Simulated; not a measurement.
Input:

Input:
```yaml
crystal:
  lattice:
    - [0.0, 2.9985999397, 2.9985999397]
    - [2.9985999397, 0.0, 2.9985999397]
    - [2.9985999397, 2.9985999397, 0.0]
  atoms:
    - { symbol: Cd, position: [0.0, 0.0, 0.0] }
    - { symbol: Te, position: [0.5, 0.5, 0.5] }
kpoints:
  mp_grid: { grid: [12, 12, 12] }
basis: { xc_grid: 2 }
hamiltonian:
  xc: pbesol
  pseudopotentials: { kind: paw }
scf:
  occupations: { method: gaussian, width: 0.05 }
relax:
  f_tol: 0.002
  max_steps: 60
  cell: { stress_tol: 0.008 }
output: { eigenvalues: true }
```

Output (shortened):

```
Pseudopotential: Cd, paw, valence charge 20
Pseudopotential: Te, paw, valence charge 16
Functional definition: PBEsol
Crystal: 2 atoms, lattice volume = 53.924 Å³
Basis set: ecut = 420 eV, 1067 PW (Γ), exchange–correlation on 60×60×60 points (8 copies of the dense FFT grid, shifted against one another)
Bands: 22, of which v1, the nominal top of the filled ones, is band 18 counted from 1 (17 counted from 0)
Symmetry: 48 space group operations
Space group: Fm-3m (ITA 225), of the structure as read, at distance tolerance 3.8e-5 Å
k-points: 72 of 1728
SCF iter   1: F=—  HF=-15086.108811 eV  |F-HF|=—  |Δ(HF+E_count)|=         —  Δρ=5.06e-3  dr2=1.61e-2  ethr=1.77e-3  ⟨swp⟩=5.9  Hψ=7346  notcnv=0
preconditioner: auto → Kerker (q_TF=auto, 2.551 Å⁻¹)
SCF iter   2: F=—  HF=-15086.104695 eV  |F-HF|=—  |Δ(HF+E_count)|=   4.12e-3  Δρ=2.40e-3  dr2=5.03e-3  ethr=4.47e-5  ⟨swp⟩=2.2  Hψ=2776  notcnv=0
SCF iter   3: F=—  HF=-15086.103506 eV  |F-HF|=—  |Δ(HF+E_count)|=   1.19e-3  Δρ=7.49e-4  dr2=5.50e-4  ethr=1.40e-5  ⟨swp⟩=2.0  Hψ=1944  notcnv=0
SCF iter   4: F=—  HF=-15086.103445 eV  |F-HF|=—  |Δ(HF+E_count)|=   6.11e-5  Δρ=2.18e-4  dr2=2.61e-5  ethr=1.53e-6  ⟨swp⟩=2.0  Hψ=2211  notcnv=0
SCF iter   5: F=—  HF=-15086.103459 eV  |F-HF|=—  |Δ(HF+E_count)|=   1.37e-5  Δρ=8.25e-5  dr2=5.07e-6  ethr=7.24e-8  ⟨swp⟩=2.1  Hψ=2286  notcnv=0
SCF iter   6: F=—  HF=-15086.103460 eV  |F-HF|=—  |Δ(HF+E_count)|=   5.35e-7  Δρ=2.59e-5  dr2=5.23e-7  ethr=1.41e-8  ⟨swp⟩=3.0  Hψ=3030  notcnv=0
SCF iter   7: F=-15086.103460 eV  HF=-15086.103460 eV  |F-HF|=4.46e-9  |Δ(HF+E_count)|=   1.54e-7  Δρ=7.28e-6  dr2=1.52e-8  ethr=2.78e-10  ⟨swp⟩=6.0  Hψ=6708  notcnv=0
SCF 1 converged in 7 iterations: F = -15086.103460 eV  dr2 = 1.52e-8
relax step   1: F+E_penalty+E_count = -15086.10345969 eV  Δ(F+E_penalty+E_count) = +0.000e0 eV  max|allowed force component| = 0.0 eV/Å  Δτ_max = 0.0000 Å  P = +0.002 GPa  Ω = 53.924 Å³  (7 SCF iters, dr2 threshold 1.00e-7 eV, accepted)
Crystal: 2 atoms, lattice volume = 53.924 Å³
iter 1 solved again at ethr=1.96e-8 eV; its pass at ethr=3.10e-3 eV (dr2=7.07e-6 eV) is discarded
SCF iter   1: F=—  HF=-15086.103466 eV  |F-HF|=—  |Δ(HF+E_count)|=         —  Δρ=7.42e-6  dr2=1.58e-8  ethr=1.96e-8  ⟨swp⟩=4.2  Hψ=12160  notcnv=0
preconditioner: auto → Kerker (q_TF=auto, 2.551 Å⁻¹)
SCF iter   2: F=—  HF=-15086.103460 eV  |F-HF|=—  |Δ(HF+E_count)|=   6.08e-6  Δρ=2.77e-6  dr2=2.31e-9  ethr=4.39e-11  ⟨swp⟩=2.3  Hψ=2804  notcnv=0
SCF iter   3: F=—  HF=-15086.103460 eV  |F-HF|=—  |Δ(HF+E_count)|=   1.33e-9  Δρ=1.05e-6  dr2=4.22e-10  ethr=6.41e-12  ⟨swp⟩=2.3  Hψ=2701  notcnv=0
SCF iter   4: F=—  HF=-15086.103460 eV  |F-HF|=—  |Δ(HF+E_count)|=  3.91e-10  Δρ=1.71e-7  dr2=2.31e-11  ethr=1.17e-12  ⟨swp⟩=2.0  Hψ=2042  notcnv=0
SCF iter   5: F=—  HF=-15086.103460 eV  |F-HF|=—  |Δ(HF+E_count)|=  7.28e-12  Δρ=4.56e-8  dr2=1.69e-12  ethr=6.41e-14 (applied; sched 1.00e-12)  ⟨swp⟩=2.0  Hψ=2109  notcnv=0
SCF iter   6: F=-15086.103460 eV  HF=-15086.103460 eV  |F-HF|=0.00e0  |Δ(HF+E_count)|=  3.64e-12  Δρ=2.41e-8  dr2=3.89e-13  ethr=1.00e-12  ⟨swp⟩=5.0  Hψ=5622  notcnv=0
SCF 2 converged in 6 iterations: F = -15086.103460 eV  dr2 = 3.89e-13
relax step   2: F+E_penalty+E_count = -15086.10345969 eV  Δ(F+E_penalty+E_count) = -5.324e-9 eV  max|allowed force component| = 0.0 eV/Å  Δτ_max = 0.0000 Å  P = +0.002 GPa  Ω = 53.924 Å³  stress off target by 2.32e-3 GPa  SCF on the basis re-selected at this …
basis re-selected at this cell: Δ(F+E_penalty+E_count) = -5.324e-9 eV, ΔP =  0.000 GPa vs the last step
the relaxation is at rest under the 48 symmetry operations that the run kept from its start: a minimum is not shown …
SCF converged after 6 iterations
Stability not checked: this state was not tested for a lower state beside it, because too few of the mixer's solves of this state at the end of the SCF gave a …
Free energy (F): -15086.103460 eV
Harris-Foulkes:  -15086.103460 eV  (|F-HF|=0.00e0)
Internal energy: -15086.102369 eV  (E = F + TS)
E sigma→0 (E₀):  -15086.102914 eV
Entropy (-TS):   -0.001090 eV (-0.545 meV/atom)
Fermi energy:    10.766146 eV
--- Per-component energies (eV) ---
  E_band       = -678.196123
  E_kinetic    = 686.210410
  E_local      = -4464.547939  (includes V_loc(G=0)·N_el)
  E_nonlocal   = -271.100310
  E_hartree    = 2308.668996
  E_xc         = -299.026094
  E_vxc        = -325.496381  (∫ρ·V_xc dr)
  E_paw        = -8598.939321  (= ΣΔE_a)
  E_vpaw       = -920.599700  (= ΣTr[D̂ρ^β])
  E_aug_tail   = -0.000206  (compensation charges beyond the density's cutoff)
  E_ewald      = -4448.084681
  E_core_change = 0.716775  (= ΣΔE_core)
  E_smearing   = -0.001090  (= −TS)
  E_closure    = 0.000000  (closes the sum)
  Σ components = -15086.103460   (vs F -15086.103460, Δ=0.00e0)
  [band-id]    e_kinetic+e_local+e_nonlocal+2·e_hartree+e_vxc+e_vpaw+e_augmentation_tail = -678.196133   (vs E_band -678.196123, Δ=-1.02e-5)
--- Forces (eV/Å), atoms counted from 1 ---
  atom   1  Cd     0.00000000     0.00000000     0.00000000
  atom   2  Te     0.00000000     0.00000000     0.00000000
  max |Σ_I F_I| component: 0.0 eV/Å
--- Stress (GPa, compression-positive) ---
        0.002319       0.000000       0.000000
        0.000000       0.002319       0.000000
        0.000000       0.000000       0.002319
  P = ⅓ Tr σ = 0.0023 GPa (0.023 kbar)
--- Band table (eV; the first three rows and the last of 72) ---
  k-point 0: bands = ["-91.4627", "-52.5551", "-52.5551", "-52.5551", "-25.4595", "-25.4595", "-25.4528", "-25.4528", "-25.4528", "-1.1688", "2.4471", "2.4471", "2.4919", "2.4919", "2.4919", "10.2761", "10.2761", "10.2761", "11.3104", "17.9526", "17.9526", "17.9526"]
  k-point 1: bands = ["-91.4627", "-52.5551", "-52.5551", "-52.5551", "-25.4594", "-25.4594", "-25.4527", "-25.4527", "-25.4527", "-1.1078", "2.4362", "2.4362", "2.4888", "2.4970", "2.4970", "9.4249", "10.3024", "10.3024", "12.0998", "17.2427", "17.7569", "17.7569"]
  k-point 2: bands = ["-91.4627", "-52.5552", "-52.5551", "-52.5551", "-25.4593", "-25.4593", "-25.4526", "-25.4524", "-25.4524", "-0.9311", "2.4033", "2.4033", "2.4789", "2.5141", "2.5141", "8.2397", "10.3786", "10.3786", "13.0363", "16.5143", "16.9360", "16.9360"]
  k-point 71: bands = ["-91.4626", "-52.5553", "-52.5553", "-52.5552", "-25.4597", "-25.4585", "-25.4519", "-25.4519", "-25.4503", "-0.0638", "2.3606", "2.4989", "2.4989", "2.6383", "3.2084", "7.1847", "7.3108", "7.3108", "13.2946", "15.5493", "17.4425", "17.4425"]
--- Relaxed structure (1 steps of the walk, 1 accepted, 1 SCFs on fresh bases) ---
  F+E_penalty+E_count = -15086.10345969 eV   max|allowed force component| = 0.0 eV/Å   (the final SCF, on the basis selected at the relaxed cell)
  cell:  # Å, volume = 53.9244 Å³
    - [0.0, 2.9985999397, 2.9985999397]
    - [2.9985999397, 0.0, 2.9985999397]
    - [2.9985999397, 2.9985999397, 0.0]
  atoms:
    - { symbol: Cd, position: [0.0, 0.0, 0.0] }
    - { symbol: Te, position: [0.5, 0.5, 0.5] }
```

Cost: about 13 core-seconds (a rough figure) on shared cores.

This is a known high-pressure phase of the composition, computed here at zero pressure and temperature. Symmetry was held in the PBEsol relaxation; whether a distortion lowers the energy is not shown. Spin–orbit coupling is left out wherever it is not named.

Potentials: the later of the program's two PAW sets.

The program is a plane-wave DFT code.
